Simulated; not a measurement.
Input:

Input:
```yaml
crystal:
  lattice:
    - [4.3049025641, 1.4828948858, 0.0]
    - [-4.3049025641, 1.4828948858, 0.0]
    - [-3.5820373438, 0.0, 6.4827803686]
  atoms:
    - { symbol: Si, position: [0.6054049648, 0.3945950352, 0.8948307095] }
    - { symbol: Si, position: [0.3945950352, 0.6054049648, 0.1051692905] }
    - { symbol: Si, position: [0.1416830161, 0.8583169839, 0.5283994577] }
    - { symbol: Si, position: [0.8583169839, 0.1416830161, 0.4716005423] }
    - { symbol: Os, position: [0.8454236916, 0.1545763084, 0.798579099] }
    - { symbol: Os, position: [0.1545763084, 0.8454236916, 0.201420901] }
kpoints:
  mp_grid: { grid: [15, 15, 7] }
  band_path:
    path:
      - [[0.0, 0.0, 0.0], [0.2887210348, 0.2887210348, 0.0]]  # Γ-C
      - [[-0.2887210348, 0.7112789652, 0.0], [-0.5, 0.5, 0.0], [0.0, 0.0, 0.0], [-0.5, 0.5, 0.5], [-0.2669522139, 0.7330477861, 0.5]]  # C_2-Y_2-Γ-M_2-D
      - [[0.2669522139, 0.2669522139, 0.5], [0.0, 0.0, 0.5], [0.0, 0.0, 0.0]]  # D_2-A-Γ
      - [[0.0, 0.5, 0.5], [0.0, 0.0, 0.0], [0.0, 0.5, 0.0]]  # L_2-Γ-V_2
    npoints: 12
basis: { xc_grid: 2 }
hamiltonian:
  xc: lda
  pseudopotentials: { kind: paw }
scf:
  n_extra_bands: 12
  convergence: { dr2_threshold: 0.0000000001 }
  occupations: { method: gaussian, width: 0.05 }
checkpoint: { write: metal.run }
output:
  forces: true
  stress: true
  eigenvalues: true
  cutoff_correction: 700 eV
  dos:
    e_range: [-15.0, 12.0]
    de: 0.05
    nscf_kmesh: { grid: [22, 22, 10] }
    projected: { site_lists: { cell: [Os, Si] } }
```

Output (shortened):

```
Pseudopotential: Si, paw, valence charge 4
Pseudopotential: Os, paw, valence charge 16
Functional definition: SPW92
Crystal: 6 atoms, lattice volume = 82.768 Å³
Basis set: ecut = 420 eV, 1619 PW (Γ), exchange–correlation on 64×64×100 points (8 copies of the dense FFT grid, shifted against one another)
Bands: 36, of which v1, the nominal top of the filled ones, is band 24 counted from 1 (23 counted from 0)
Symmetry: 4 space group operations
Space group: C2/m (ITA 12), of the structure as read, at distance tolerance 4.4e-5 Å
k-points: 424 of 1575
SCF iter   1: F=—  HF=-24674.420021 eV  |F-HF|=—  |Δ(HF+E_count)|=         —  Δρ=8.20e-3  dr2=6.56e-2  ethr=1.77e-3  ⟨swp⟩=5.5  Hψ=66095  notcnv=0  defer=516
preconditioner: auto → Kerker (q_TF=auto, 2.491 Å⁻¹)
SCF iter   2: F=—  HF=-24674.412433 eV  |F-HF|=—  |Δ(HF+E_count)|=   7.59e-3  Δρ=4.81e-3  dr2=2.91e-2  ethr=1.37e-4  ⟨swp⟩=1.1  Hψ=18696  notcnv=0  defer=1100
SCF iter   3: F=—  HF=-24674.406159 eV  |F-HF|=—  |Δ(HF+E_count)|=   6.27e-3  Δρ=6.55e-4  dr2=8.19e-4  ethr=6.06e-5  ⟨swp⟩=2.5  Hψ=18741  notcnv=0  defer=1100
SCF iter   4: F=—  HF=-24674.406011 eV  |F-HF|=—  |Δ(HF+E_count)|=   1.47e-4  Δρ=1.55e-4  dr2=4.07e-5  ethr=1.71e-6  ⟨swp⟩=2.2  Hψ=17479  notcnv=0  defer=1100
SCF iter   5: F=—  HF=-24674.406003 eV  |F-HF|=—  |Δ(HF+E_count)|=   8.00e-6  Δρ=3.70e-5  dr2=2.04e-6  ethr=8.48e-8  ⟨swp⟩=2.3  Hψ=17877  notcnv=0  defer=1100
SCF iter   6: F=—  HF=-24674.406007 eV  |F-HF|=—  |Δ(HF+E_count)|=   3.14e-6  Δρ=6.01e-6  dr2=3.22e-8  ethr=4.25e-9  ⟨swp⟩=2.1  Hψ=18646  notcnv=0  defer=1147
SCF iter   7: F=—  HF=-24674.406007 eV  |F-HF|=—  |Δ(HF+E_count)|=   5.84e-9  Δρ=1.11e-6  dr2=1.30e-9  ethr=6.72e-11  ⟨swp⟩=2.3  Hψ=19212  notcnv=0  defer=1150
SCF iter   8: F=-24674.406007 eV  HF=-24674.406007 eV  |F-HF|=2.18e-11  |Δ(HF+E_count)|=  2.18e-10  Δρ=2.16e-7  dr2=4.07e-11  ethr=1.00e-12  ⟨swp⟩=9.9  Hψ=67590  notcnv=0
SCF 1 converged in 8 iterations: F = -24674.406007 eV  dr2 = 4.07e-11
NSCF: frozen V_eff on 112 k-points
NSCF: frozen V_eff on 1278 k-points
SCF converged after 8 iterations
Free energy (F): -24674.406007 eV
Harris-Foulkes:  -24674.406007 eV  (|F-HF|=2.18e-11)
Internal energy: -24674.405125 eV  (E = F + TS)
E sigma→0 (E₀):  -24674.405566 eV
Entropy (-TS):   -0.000882 eV (-0.147 meV/atom)
Estimated correction to a cutoff of 700 eV: -0.006384 eV
Fermi energy:    16.151714 eV
--- Per-component energies (eV) ---
  E_band       = -294.145177
  E_kinetic    = 1306.117817
  E_local      = -3293.202479  (includes V_loc(G=0)·N_el)
  E_nonlocal   = 115.536506
  E_hartree    = 1395.148717
  E_xc         = -758.755504
  E_vxc        = -768.531759  (∫ρ·V_xc dr)
  E_paw        = -19440.479515  (= ΣΔE_a)
  E_vpaw       = -444.362573  (= ΣTr[D̂ρ^β])
  E_aug_tail   = -0.000142  (compensation charges beyond the density's cutoff)
  E_ewald      = -3999.833317
  E_core_change = 1.062791  (= ΣΔE_core)
  E_smearing   = -0.000882  (= −TS)
  E_closure    = 0.000000  (closes the sum)
  Σ components = -24674.406007   (vs F -24674.406007, Δ=0.00e0)
  [band-id]    e_kinetic+e_local+e_nonlocal+2·e_hartree+e_vxc+e_vpaw+e_augmentation_tail = -294.145195   (vs E_band -294.145177, Δ=-1.75e-5)
--- Forces (eV/Å), atoms counted from 1 ---
  atom   1  Si    -0.00115990     0.00000000    -0.00060897
  atom   2  Si     0.00115990     0.00000000     0.00060897
  atom   3  Si    -0.00032292     0.00000000    -0.00082989
  atom   4  Si     0.00032292     0.00000000     0.00082989
  atom   5  Os     0.00137489     0.00000000    -0.00007145
  atom   6  Os    -0.00137489     0.00000000     0.00007145
  max |Σ_I F_I| component: 0.00e0 eV/Å
--- Stress (GPa, compression-positive) ---
       -0.000766       0.000000      -0.001203
        0.000000      -0.002746       0.000000
       -0.001203       0.000000       0.004550
  P = ⅓ Tr σ = 0.0003 GPa (0.003 kbar)
--- Band table (eV; the first three rows and the last of 424) ---
  k-point 0: bands = ["-70.3551", "-70.3476", "-29.9936", "-29.8285", "-29.7677", "-29.7528", "-29.6882", "-29.6774", "2.1288", "5.0420", "6.4637", "8.9179", "9.1240", "10.2000", "10.2225", "11.2565", "11.8317", "12.9207", "13.2063", "13.5016", "13.9833", …
  k-point 1: bands = ["-70.3551", "-70.3476", "-29.9929", "-29.8293", "-29.7677", "-29.7528", "-29.6882", "-29.6774", "2.2108", "4.6682", "6.7826", "8.9500", "9.0810", "10.2905", "10.3973", "11.2495", "11.7717", "12.8629", "13.0254", "13.5557", "13.8440", …
  k-point 2: bands = ["-70.3551", "-70.3476", "-29.9912", "-29.8312", "-29.7679", "-29.7526", "-29.6882", "-29.6772", "2.4538", "4.0117", "7.2058", "8.8735", "9.3262", "10.4844", "10.7593", "11.2580", "11.5936", "12.5392", "12.7658", "13.3923", "13.6004", …
  k-point 423: bands = ["-70.3550", "-70.3476", "-29.9908", "-29.8321", "-29.7681", "-29.7525", "-29.6930", "-29.6770", "4.0045", "5.0629", "5.7064", "5.7474", "9.3370", "9.9799", "10.9261", "11.7487", "12.1485", "12.6992", "13.1658", "13.5650", "14.2111", …
```

Cost: very roughly 6 core-minutes on shared cores.

The workflow started from a Materials Project entry (that database holds measured and hypothetical structures alike); the Crystallography Open Database copy checked does not list it. Whether it is the stable phase at ambient conditions was not checked. The cell was relaxed with LDA under the symmetry of its start; whether a distortion lowers the energy is not shown. The run is not spin-polarised. Spin–orbit coupling is left out wherever it is not named.

Potentials: the later of the program's two PAW sets.

The program is a plane-wave DFT code.
